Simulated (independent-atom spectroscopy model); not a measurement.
X-ray reflectivity of MgF₂ / Si

Simulated: specular X-ray reflectivity by Parratt recursion with Névot-Croce roughness and Henke factors; no beam divergence or background; θ is the grazing angle of incidence, not 2θ. Photon energy 17479.3 eV; layers from the top.

```
layer  density (g/cm³)  thickness (nm)  roughness of its top (nm)
 MgF₂             2.83             4.6                       0.32
   Si             2.33       substrate                       0.18
```

(θ (°), log₁₀ R): (0.100, -0.02), (0.150, -1.44), (0.200, -1.99), (0.250, -2.43), (0.300, -2.82), (0.350, -3.21), (0.400, -3.57), (0.450, -3.85), (0.500, -4.02), (0.550, -4.11), (0.600, -4.20), (0.650, -4.32), (0.700, -4.48), (0.750, -4.69), (0.800, -4.94), (0.850, -5.19), (0.900, -5.37), (0.950, -5.42), (1.000, -5.43), (1.050, -5.46), (1.100, -5.53), (1.150, -5.68), (1.200, -5.88), (1.250, -6.15), (1.300, -6.43), (1.350, -6.57), (1.400, -6.55), (1.450, -6.49), (1.500, -6.49), (1.550, -6.57), (1.600, -6.72), (1.650, -6.97), (1.700, -7.32), (1.750, -7.72), (1.800, -7.82), (1.850, -7.63), (1.900, -7.50), (1.950, -7.47), (2.000, -7.55), (2.050, -7.73)

The reflectivity stays below one half from 0.15° on. Away from its ends the grid shows 2 minima deeper than 0.02 in log₁₀ R, and log₁₀ R is -7.7 at 2.05°.
